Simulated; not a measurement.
Pressure against volume in SmSb

The cell was reached from a generator's guess, though it ends in a space group that the part of the Crystallography Open Database at hand lists for this formula.

Computed with DFT PBE, scalar-relativistic, plane waves, PAW, and for the lanthanide a 4f-in-core norm-conserving potential. Settings of the last relaxation (2-atom cell): 690 eV, 12×12×12 k points, Gaussian smearing of 0.10 eV, no spin polarisation.

```
Sm Sb
1.0
     0.00000    3.15274    3.15274
     3.15274    0.00000    3.15274
     3.15274    3.15274    0.00000
Sm Sb
1 1
Direct
  0.50000 0.50000 0.50000
  0.00000 0.00000 0.00000
```

The cell was set to several volumes, with shape and atoms relaxed at each where symmetry leaves them free. Pressure is positive in compression, and energies count from the lowest row. No row has a gap on its mesh.

| row | V (Å³/atom) | P (GPa) | ΔE (meV/atom) |
| --- | --- | --- | --- |
| 1 | 27.577 | 9.64 | 101.8 |
| 2 | 28.517 | 6.65 | 54.2 |
| 3 | 29.457 | ? | ? |
| 4 | 30.397 | 1.89 | 5.4 |
| 5 | 31.338 | 0.00 | 0.0 |
| 6 | 32.278 | -1.63 | 4.9 |
| 7 | 33.218 | -3.02 | 18.7 |
| 8 | 34.471 | -4.58 | 48.6 |

Task: Find B = −V·ΔP/ΔV from rows 4 and 6 and from rows 1 and 2, and from the two its slope B′ and its value B0 at zero pressure.

Result: Rows 4 and 6 give −(30.397 + 32.278)/2 × (-1.63 − (1.89))/(32.278 − 30.397) = 58.6 GPa at a mean pressure of 0.13 GPa. Rows 1 and 2 give −(27.577 + 28.517)/2 × (6.65 − (9.64))/(28.517 − 27.577) = 89.2 GPa at a mean pressure of 8.14 GPa. So B′ = (89.2 − 58.6)/(8.14 − (0.13)) = 3.82 and B0 = 58.6 − 3.82 × (0.13) = 58.1 GPa. A third-order Birch–Murnaghan fit to all the energies gives B0 = 58.4 GPa and B′ = 4.0.

Task: Estimate the pressure and energy of row 3.

Result: From row 5, V0 = 31.338 × (1 + (0.00)/58.1) = 31.338 Å³/atom. Murnaghan's form P = (B0/B′)·[(V0/V)^B′ − 1] gives (58.1/3.82) × [(31.338/29.457)^3.82 − 1] = 4.06 GPa; the computed pressure is 4.09 GPa, so the estimate is off by -0.03 GPa. The work of compression from row 4, with the mean of the two pressures, gives ΔE = 5.4 + (4.06 + 1.89)/2 × (30.397 − 29.457)/160.2 × 1000 = 22.9 meV/atom (1 eV/Å³ = 160.2 GPa); the computed value is 22.9 meV/atom.

Spin–orbit coupling, which can matter for Sb, is left out. All volumes keep the k mesh of the relaxed cell. A later test with randomly moved atoms came back to the same energy, though modes that don't fit the test's cell weren't probed.

The lanthanide is trivalent by construction, without f bands, f moments or other valences.

Wall-clock times with 2 atoms in the input, where recorded: PBE single point (7 runs), 4.1 to 6.7 s each; PBE cell relaxation (2 runs), 19 to 22 s each. They ran on one thread of Intel Xeon 6975P-C (Granite Rapids). Launch command: `dft run input.yaml --threads 1 --pin off --max-ram 2816MiB --backend cpu --events-out ev --progress --plain --runs-dir out`. The times give a sense of scale, and aren't a controlled comparison. The hosts were shared, and the program was a development build.
